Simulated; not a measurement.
**A decomposition energy, worked out: NbH5**

These are results of DFT PBE, scalar-relativistic, plane waves, PAW, not measurements. Settings: cutoff 420 eV, Γ-centred meshes spaced at most about 0.3 Å⁻¹, and about 0.25 Å⁻¹ or finer for metals (2π included), Gaussian smearing. No spin polarisation.

Energies over the elements count from the elements' standard structures at the same level (H₂ as a molecule), with no fitted energy shifts.

Temperature and zero-point effects are left out. With hydrogen, zero-point motion can shift formation energies by some tens of meV/atom.

A trial structure of NbH5 (reached from: TmCu5 type (F-43m); relaxed: space group F-43m (No. 216), a = 4.976 Å) has a formation energy of 0.377 eV/atom. At its composition the lowest mixture among the elements and 2 reference phases computed alike (others may be missing) consists of these:

| phase | source | ΔE_f (eV/atom) |
| --- | --- | --- |
| H2 (gas) | element | 0.000 |
| NbH2 (Fm-3m) | COD | -0.245 |

Problem. Write the balanced decomposition and find its energy per atom, per formula unit and per mole of formula units.

Solution. Balancing Nb and H gives 2 NbH5 → 3 H2 + 2 NbH2. The left side holds 12 atoms, and the products take 6/12 (H2) and 6/12 (NbH2) of them. The mixture therefore lies at 6/12 × (0.000) + 6/12 × (-0.245) = -0.123 eV/atom. The reaction energy is -0.123 − (0.377) = -0.500 eV/atom. Times 6 atoms that is -3.000 eV per NbH5, and times 96.485 it is -289 kJ per mole of NbH5. Decomposition is downhill, so the trial structure is unstable against this mixture. Entropy of the gas would favour the products further at finite temperature.
